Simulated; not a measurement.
TiSi2 (Cmcm), relaxed and computed with several functionals (plane waves, PAW).

```
functional  a (Å)  c (Å)  V (Å³/atom)  ΔH_f (eV/atom)  B₀ by P(V) fit (GPa)
----------  -----  -----  -----------  --------------  --------------------
r²SCAN      3.527  3.565        14.16           -0.55                   130
PBEsol        ___    ___          ___             ___                   ___
LDA         3.486  3.532        13.60           -0.67                   143
```

Question: Complete the blanks.

Answer: 
- PBEsol, a (Å): 3.515
- PBEsol, c (Å): 3.557
- PBEsol, V (Å³/atom): 13.90
- PBEsol, ΔH_f (eV/atom): -0.67
- PBEsol, B₀ by P(V) fit (GPa): 137

All cells were relaxed under the symmetry of their starts (and spin orders); stability against distortions was not tested throughout. Rows with no word on spin ran without spin polarisation.

Potentials: the later of the program's two PAW sets.

The program is a plane-wave DFT code.

Formation energies count from the lowest solids of the elements computed at the same level, not from gases.
